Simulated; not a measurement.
Rb2S (anti-fluorite, Fm-3m), PBE in a plane-wave PAW code, all energies at zero smearing, with the estimated change up to a 700 eV cutoff added, with one set of potentials and settings (totals compare only within such a set). Cell of 3 atoms (2 Rb, 1 S): -7439.809 eV.

```
element             reference phase  E (eV/atom)
-------  --------------------------  -----------
Rb        Cmcm, 2 atoms in the cell   -3267.3525
S        Fddd, 32 atoms in the cell    -902.0599
```

Formation energy per atom, worked out: (-7439.809 − 2×(-3267.3525) − 1×(-902.0599))/3 = -1.015 eV/atom (-98 kJ per mol of atoms), at 0 K, without zero-point energy or fitted corrections.

The workflow started from a Materials Project entry (that database holds measured and hypothetical structures alike); the Crystallography Open Database files this formula in space group No. 225, but the cells were not matched. Whether it is the stable phase at ambient conditions was not checked. Symmetry was held in the PBE relaxation; its stability against distortions is not shown here. The references are the lowest solids computed at this level, not always the standard phases.

Potentials: the later of the program's two PAW sets.
